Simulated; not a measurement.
Data sheet: InSb (DFT)

InSb:
```yaml
crystal:
  lattice:
    - [4.67950, 0.00000, 0.00000]
    - [-2.33975, 4.05257, 0.00000]
    - [0.00000, 0.00000, 7.70036]
  atoms:
    - { symbol: In, position: [0.66667, 0.33333, 0.99971] }
    - { symbol: In, position: [0.33333, 0.66667, 0.49971] }
    - { symbol: Sb, position: [0.66667, 0.33333, 0.62549] }
    - { symbol: Sb, position: [0.33333, 0.66667, 0.12549] }
```

Space group P6_3mc (No. 186), wurtzite; conventional cell a = b = 4.6795 Å, c = 7.7004 Å, α = β = 90.00°, γ = 120.00°.

Method: PBE in a plane-wave PAW code. Structure relaxed to zero pressure with the same functional. Other levels are named where they apply.

Cell and energy:

- Volume per atom = 36.51 Å³
- Density = 5.38 g/cm³
- Formation energy from the elements (no fitted shifts) = -0.11 eV/atom

Electronic structure:

- Electronic character: no gap, with almost no states at the Fermi level (zero-gap or semimetallic)
- Density of states at the Fermi level: 0.01 states/eV per atom (mean over ±0.08 eV)

Mechanics:

* **Bulk modulus (Birch–Murnaghan fit)**: 36.5 GPa
* **Pressure derivative B′**: 4.9

The cell is a constructed one: a structure type filled with these elements; neither database checked (COD, Materials Project) lists it. It is not the phase usual at ambient conditions (space group No. 216). The cell was relaxed with PBE under the symmetry of its start; its stability against distortions is not shown here. The references are the lowest solids computed at this level, not always the standard phases. Scalar-relativistic: spin–orbit coupling is off unless named, which matters more the heavier the elements.

Potentials: the later of the program's two PAW sets.
